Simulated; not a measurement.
Input:

Input:
```yaml
crystal:
  lattice:
    - [0.0, 2.0231618645, 2.0231618645]
    - [2.0231618645, 0.0, 2.0231618645]
    - [2.0231618645, 2.0231618645, 0.0]
  atoms:
    - { symbol: Au, position: [0.0, 0.0, 0.0] }
kpoints:
  mp_grid: { grid: [17, 17, 17] }
  band_path:
    path:
      - [[0.0, 0.0, 0.0], [0.5, 0.0, 0.5], [0.625, 0.25, 0.625]]  # Γ-X-U
      - [[0.375, 0.375, 0.75], [0.0, 0.0, 0.0], [0.5, 0.5, 0.5], [0.5, 0.25, 0.75], [0.5, 0.0, 0.5]]  # K-Γ-L-W-X
    npoints: 18
basis: { xc_grid: 2 }
hamiltonian:
  xc: lda
  pseudopotentials: { kind: paw }
scf:
  n_extra_bands: 8
  convergence: { dr2_threshold: 0.0000000001 }
  occupations: { method: gaussian, width: 0.1 }
checkpoint: { write: metal.run }
output:
  forces: true
  stress: true
  eigenvalues: true
  cutoff_correction: 700 eV
  dos:
    e_range: [-15.0, 12.0]
    de: 0.05
    nscf_kmesh: { grid: [26, 26, 26] }
    projected: { site_lists: { cell: [Au] } }
```

Output (shortened):

```
Pseudopotential: Au, paw, valence charge 19
Functional definition: SPW92
Crystal: 1 atoms, lattice volume = 16.562 Å³
Basis set: ecut = 420 eV, 331 PW (Γ), exchange–correlation on 40×40×40 points (8 copies of the dense FFT grid, shifted against one another)
Bands: 18, of which v1, the nominal top of the filled ones, is band 10 counted from 1 (9 counted from 0)
Symmetry: 48 space group operations
Space group: Fm-3m (ITA 225), of the structure as read, at distance tolerance 2.5e-5 Å
k-points: 165 of 4913
SCF iter   1: F=—  HF=-12864.957054 eV  |F-HF|=—  |Δ(HF+E_count)|=         —  Δρ=8.04e-3  dr2=6.70e-3  ethr=1.77e-3  ⟨swp⟩=4.9  Hψ=14288  notcnv=0  defer=65
preconditioner: auto → none
SCF iter   2: F=—  HF=-12864.955108 eV  |F-HF|=—  |Δ(HF+E_count)|=   1.95e-3  Δρ=4.05e-3  dr2=1.54e-3  ethr=3.53e-5  ⟨swp⟩=1.0  Hψ=4290  notcnv=0  defer=116
SCF iter   3: F=—  HF=-12864.954561 eV  |F-HF|=—  |Δ(HF+E_count)|=   5.46e-4  Δρ=3.49e-4  dr2=1.32e-5  ethr=8.12e-6  ⟨swp⟩=2.3  Hψ=3186  notcnv=0  defer=116
SCF iter   4: F=—  HF=-12864.954565 eV  |F-HF|=—  |Δ(HF+E_count)|=   3.87e-6  Δρ=5.82e-5  dr2=3.01e-7  ethr=6.93e-8  ⟨swp⟩=2.0  Hψ=3920  notcnv=0  defer=116
SCF iter   5: F=—  HF=-12864.954565 eV  |F-HF|=—  |Δ(HF+E_count)|=   4.36e-7  Δρ=1.40e-5  dr2=2.55e-8  ethr=1.58e-9  ⟨swp⟩=2.0  Hψ=3942  notcnv=0  defer=116
SCF iter   6: F=-12864.954565 eV  HF=-12864.954565 eV  |F-HF|=3.64e-12  |Δ(HF+E_count)|=   4.34e-9  Δρ=1.15e-6  dr2=5.45e-11  ethr=1.00e-12  ⟨swp⟩=7.2  Hψ=14556  notcnv=0
SCF 1 converged in 6 iterations: F = -12864.954565 eV  dr2 = 5.45e-11
NSCF: frozen V_eff on 110 k-points
NSCF: frozen V_eff on 511 k-points
SCF converged after 6 iterations
Free energy (F): -12864.954565 eV
Harris-Foulkes:  -12864.954565 eV  (|F-HF|=3.64e-12)
Internal energy: -12864.952709 eV  (E = F + TS)
E sigma→0 (E₀):  -12864.953637 eV
Entropy (-TS):   -0.001856 eV (-1.856 meV/atom)
Estimated correction to a cutoff of 700 eV: -0.001394 eV
Fermi energy:    21.188290 eV
--- Per-component energies (eV) ---
  E_band       = -201.576986
  E_kinetic    = 605.556611
  E_local      = -1667.650865  (includes V_loc(G=0)·N_el)
  E_nonlocal   = 81.312437
  E_hartree    = 710.815324
  E_xc         = -227.044267
  E_vxc        = -275.449560  (∫ρ·V_xc dr)
  E_paw        = -9423.402585  (= ΣΔE_a)
  E_vpaw       = -366.977429  (= ΣTr[D̂ρ^β])
  E_aug_tail   = 0.001366  (compensation charges beyond the density's cutoff)
  E_ewald      = -2945.063448
  E_core_change = 0.522718  (= ΣΔE_core)
  E_smearing   = -0.001856  (= −TS)
  E_closure    =  0.000000  (closes the sum)
  Σ components = -12864.954565   (vs F -12864.954565, Δ=0.00e0)
  [band-id]    e_kinetic+e_local+e_nonlocal+2·e_hartree+e_vxc+e_vpaw+e_augmentation_tail = -201.576792   (vs E_band -201.576986, Δ=1.94e-4)
--- Forces (eV/Å), atoms counted from 1 ---
  atom   1  Au     0.00000000     0.00000000     0.00000000
  max |Σ_I F_I| component: 0.0 eV/Å
--- Stress (GPa, compression-positive) ---
       -0.000811       0.000000       0.000000
        0.000000      -0.000811       0.000000
        0.000000       0.000000      -0.000811
  P = ⅓ Tr σ = -0.0008 GPa (-0.008 kbar)
--- Band table (eV; the first three rows and the last of 165) ---
  k-point 0: bands = ["-84.6427", "-35.8535", "-35.8535", "-35.8535", "10.8002", "16.2090", "16.2090", "16.2090", "17.8287", "17.8287", "35.4916", "39.5893", "39.5893", "39.5893", "44.7111", "49.3914", "49.3914", "49.3914"]
  k-point 1: bands = ["-84.6422", "-35.8620", "-35.8548", "-35.8548", "10.9248", "16.1664", "16.2531", "16.2531", "17.8080", "17.8080", "35.6457", "38.8225", "39.7439", "39.7439", "45.3845", "47.9415", "48.6701", "48.6701"]
  k-point 2: bands = ["-84.6409", "-35.8860", "-35.8584", "-35.8584", "11.2871", "16.0606", "16.3662", "16.3662", "17.7683", "17.7683", "35.9962", "37.2535", "40.1808", "40.1808", "44.9366", "47.1976", "47.1976", "48.0881"]
  k-point 164: bands = ["-84.6247", "-36.0257", "-36.0108", "-35.9475", "14.8701", "15.5228", "15.8669", "17.6820", "19.3966", "25.4265", "27.3067", "27.8554", "30.8948", "43.4630", "43.5906", "46.0605", "49.1434", "52.6162"]
```

Cost: roughly 13 core-seconds on shared cores.

The LDA relaxation kept the symmetry of its start. Spin–orbit coupling is left out wherever it is not named.

Potentials: the later of the program's two PAW sets.

The program is a plane-wave DFT code.
